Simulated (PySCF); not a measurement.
# What different calculations give for F2OTa+ (SMILES [O]=[Ta+]([F])[F])

```
quantity                         value                        level  conditions
--------------------------  ----------  ---------------------------  ----------
highest occupied level       -18.12 eV  CAM-B3LYP/def2-TZVPD, PySCF         [1]
highest occupied level       -18.38 eV     M06-2X/def2-TZVPD, PySCF         [1]
highest occupied level       -15.02 eV        PBE/def2-TZVPD, PySCF         [1]
mean static polarisability  30.4 bohr³  CAM-B3LYP/def2-TZVPD, PySCF         [1]
mean static polarisability  29.8 bohr³     M06-2X/def2-TZVPD, PySCF         [1]
mean static polarisability  32.2 bohr³        PBE/def2-TZVPD, PySCF         [1]
orbital gap                    8.43 eV  CAM-B3LYP/def2-TZVPD, PySCF         [1]
orbital gap                    8.48 eV     M06-2X/def2-TZVPD, PySCF         [1]
orbital gap                    3.73 eV        PBE/def2-TZVPD, PySCF         [1]
```

[1] gas phase, geometry r2SCAN-D4/def2-TZVP.

Levels differ between rows, so values are not all on one footing.
